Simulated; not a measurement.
What does the program print for the nuclei with this input?

The cell is a computed structure from the Materials Project (it need not be an observed phase), atoms as given.

```yaml
crystal:
  lattice:
    - [5.963599775, 0.0, 0.0]
    - [-2.9817998875, 5.1646289031, 0.0]
    - [0.0, 0.0, 15.559775001]
  atoms:
    - { symbol: Ba, position: [0.0, 0.0, 0.380871] }
    - { symbol: Ba, position: [0.0, 0.0, 0.787246] }
    - { symbol: Ba, position: [0.3333333333, 0.6666666667, 0.640524] }
    - { symbol: Ba, position: [0.3333333333, 0.6666666667, 0.918687] }
    - { symbol: Ba, position: [0.0, 0.0, 0.035941] }
    - { symbol: Ba, position: [0.3333333333, 0.6666666667, 0.207197] }
    - { symbol: Li, position: [0.0, 0.0, 0.209443] }
    - { symbol: Nb, position: [0.6666666667, 0.3333333333, 0.817329] }
    - { symbol: Nb, position: [0.6666666667, 0.3333333333, 0.182869] }
    - { symbol: Ir, position: [0.6666666667, 0.3333333333, 0.001057] }
    - { symbol: Cl, position: [0.3333333333, 0.6666666667, 0.425285] }
    - { symbol: Cl, position: [0.0, 0.0, 0.581633] }
    - { symbol: O, position: [0.821568, 0.643136, 0.912971] }
    - { symbol: O, position: [0.993644, 0.496822, 0.759014] }
    - { symbol: O, position: [0.8306705, 0.661341, 0.246937] }
    - { symbol: O, position: [0.503178, 0.006356, 0.759014] }
    - { symbol: O, position: [0.503178, 0.496822, 0.759014] }
    - { symbol: O, position: [0.5149385, 0.029877, 0.088329] }
    - { symbol: O, position: [0.8306705, 0.1693295, 0.246937] }
    - { symbol: O, position: [0.970123, 0.4850615, 0.088329] }
    - { symbol: O, position: [0.5149385, 0.4850615, 0.088329] }
    - { symbol: O, position: [0.356864, 0.178432, 0.912971] }
    - { symbol: O, position: [0.338659, 0.1693295, 0.246937] }
    - { symbol: O, position: [0.821568, 0.178432, 0.912971] }
kpoints:
  mp_grid: { grid: [5, 5, 2] }
scf:
  occupations: { method: fermi_dirac, width: 0.02 }
hamiltonian:
  xc: pbe
  pseudopotentials: { kind: paw }
output:
  forces: true
  stress: true
  populations: true
  efg:
    quadrupole_moments_barn:
      Ba: 0.236
      Li: -0.0401
      Nb: -0.32
      Ir: 0.751
      Cl: -0.08112
      O: -0.02558
    contact_densities: true
```

```sh
dft run input.yaml --threads 2 --pin off --max-ram 5120MiB --backend cpu --events-out ev --progress --plain --runs-dir out
```

Of the output, the block on the nuclei alone is shown; the set-up, the SCF iterations, energies, forces and stress are cut. One atom of each set with nearly equal values is shown.

```
--- PAW observables at the nuclei: V_zz in 10²¹ V/m², potentials from the cell's mean, atoms counted from 1 ---
  atom   1  Ba V_zz =   -12.955928   η = 0.0000   by run symmetry: allowed   C_q = -73.9324 MHz
            electrostatic potential = -9621.596244 V   contact ρ = 2065455.968477 e/Å³
  atom   2  Ba V_zz =    +0.809569   η = 0.0000   by run symmetry: allowed   C_q = +4.6198 MHz
            electrostatic potential = -9622.968347 V   contact ρ = 2065457.631376 e/Å³
  atom   3  Ba V_zz =   -15.386870   η = 0.0000   by run symmetry: allowed   C_q = -87.8045 MHz
            electrostatic potential = -9622.375188 V   contact ρ = 2065461.154390 e/Å³
  atom   4  Ba V_zz =    +4.649456   η = 0.0000   by run symmetry: allowed   C_q = +26.5319 MHz
            electrostatic potential = -9622.714080 V   contact ρ = 2065453.668165 e/Å³
  atom   5  Ba V_zz =   +11.297116   η = 0.0000   by run symmetry: allowed   C_q = +64.4665 MHz
            electrostatic potential = -9622.889207 V   contact ρ = 2065460.008174 e/Å³
  atom   6  Ba V_zz =    -0.168447   η = 0.0000   by run symmetry: allowed   C_q = -0.9612 MHz
            electrostatic potential = -9623.178364 V   contact ρ = 2065458.093113 e/Å³
  atom   7  Li V_zz =    +0.663730   η = 0.0000   by run symmetry: allowed   C_q = -0.6436 MHz
            electrostatic potential = -171.974089 V   contact ρ = 94.810902 e/Å³
  atom   8  Nb V_zz =    +2.778416   η = 0.0000   by run symmetry: allowed   C_q = -21.4982 MHz
            electrostatic potential = -6133.347063 V   contact ρ = 540932.095237 e/Å³
  atom   9  Nb V_zz =    -0.634503   η = 0.0000   by run symmetry: allowed   C_q = +4.9095 MHz
            electrostatic potential = -6133.040951 V   contact ρ = 540930.705958 e/Å³
  atom  10  Ir V_zz =    +8.843371   η = 0.0000   by run symmetry: allowed   C_q = +160.5876 MHz
            electrostatic potential = -15777.259924 V   contact ρ = 11165961.366253 e/Å³
  atom  11  Cl V_zz =    -0.621288   η = 0.0000   by run symmetry: allowed   C_q = +1.2186 MHz
            electrostatic potential = -1777.900510 V   contact ρ = 24093.951641 e/Å³
  atom  12  Cl V_zz =    +0.440468   η = 0.0000   by run symmetry: allowed   C_q = -0.8640 MHz
            electrostatic potential = -1777.797411 V   contact ρ = 24093.828958 e/Å³
  atom  13  O  V_zz =    +7.482113   η = 0.2931   by run symmetry: allowed   C_q = -4.6278 MHz
            electrostatic potential = -624.195863 V   contact ρ = 2157.617112 e/Å³
  atom  14  O  V_zz =    -2.087847   η = 0.6814   by run symmetry: allowed   C_q = +1.2914 MHz
            electrostatic potential = -624.384339 V   contact ρ = 2158.261110 e/Å³
  atom  15  O  V_zz =    -2.195108   η = 0.2283   by run symmetry: allowed   C_q = +1.3577 MHz
            electrostatic potential = -624.322275 V   contact ρ = 2157.575223 e/Å³
  atom  18  O  V_zz =    +8.028109   η = 0.2796   by run symmetry: allowed   C_q = -4.9656 MHz
            electrostatic potential = -624.292039 V   contact ρ = 2158.016631 e/Å³
```

Hardware: 2 threads of Intel Xeon Processor @ 2.50GHz (Skylake/Cascade Lake) (x86_64; 62 cores open to the job, memory cap 5.0 GiB, no GPU), a shared host with a load of 0.8 a core. Wall time 2.2 min, CPU time 3.6 min, peak memory 1.3 GiB.

The largest force is 0.5 eV/Å, so the atoms aren't at the calculated equilibrium and relaxing them would move these values. Spin–orbit coupling is left out, which by the program's warning shifts gradients at and beside heavy atoms such as Ir by some per cent, and by up to a factor of two. With these PAW files V_zz is typically within 2 to 3 % of all-electron values, but misses above 10 % occur on Li.
